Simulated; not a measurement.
## From formation energies to a reaction energy: HfSnO4

Level of theory: DFT PBE, scalar-relativistic, plane waves, PAW. Settings: cutoff 420 eV, Γ-centred meshes spaced at most about 0.3 Å⁻¹ (2π included), Gaussian smearing. No spin polarisation.

The zero of energy is the elements' standard structures at the same level (O₂ as a molecule); no fitted shifts are applied. The references include grey tin.

Temperature and zero-point effects are left out. These runs have no spin–orbit coupling, which can matter for Hf.

A trial structure of HfSnO4 (reached from: a relaxed cell, shaken at random and relaxed again; relaxed: space group P1 (No. 1), a = 3.556 Å, b = 3.746 Å, c = 5.567 Å, α = 79.6°, β = 87.2°, γ = 89.7°) has a formation energy of -2.443 eV/atom. At its composition the lowest mixture among the elements and 11 reference phases computed alike (others may be missing) consists of these:

```tsv
phase	source	ΔE_f (eV/atom)
HfO2 (P2_1/c)	Materials Project	-3.461
SnO2 (P4_2/mnm)	Materials Project	-1.612
```

Task: Write the balanced decomposition and find its energy per atom, per formula unit and per mole of formula units.

Result: Balancing Hf, Sn and O gives HfSnO4 → HfO2 + SnO2. The left side holds 6 atoms, and the products take 3/6 (HfO2) and 3/6 (SnO2) of them. The mixture therefore lies at 3/6 × (-3.461) + 3/6 × (-1.612) = -2.537 eV/atom. The reaction energy is -2.537 − (-2.443) = -0.094 eV/atom. Times 6 atoms that is -0.564 eV per HfSnO4, and times 96.485 it is -54 kJ per mole of HfSnO4. Decomposition is downhill, so the trial structure is unstable against this mixture.
